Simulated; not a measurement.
Q: Each is relaxed and computed with DFT-r²SCAN with PAW potentials. Which is the only metal?
A) BAs, P-6m2 (B on 1a, As on 1f)
B) As2Ru, Pnnm (As on 4g, Ru on 2a)
C) B6As, R-3m (B on 18h, B on 18h, As on 6c)
D) BP, Pm-3n (B on 6d, P on 6c)

A: A, BAs, P-6m2 (B on 1a, As on 1f). BAs: metal; B6As: gap 2.88 eV (indirect); As2Ru: gap 0.57 eV (indirect); BP: gap 0.64 eV (indirect). Constructed cells (a structure type filled with these elements, in neither database checked): BAs, P-6m2 (B on 1a, As on 1f). Typed or built starts, not in the databases checked: BP, Pm-3n (B on 6d, P on 6c). Not the usual ambient phase: BAs, P-6m2 (B on 1a, As on 1f); BP, Pm-3n (B on 6d, P on 6c). Standing as an ambient phase not checked: B6As, R-3m (B on 18h, B on 18h, As on 6c); As2Ru, Pnnm (As on 4g, Ru on 2a). All cells were relaxed under the symmetry of their starts (and spin orders); stability against distortions was not tested throughout. Rows with no word on spin ran without spin polarisation. Scalar-relativistic: spin–orbit coupling is off unless named, which matters more the heavier the elements.

Potentials: the earlier of the program's two PAW sets. The files were generated under PBE; for other functionals the program regenerates the frozen cores, and for LDA and PBEsol the local potential too.
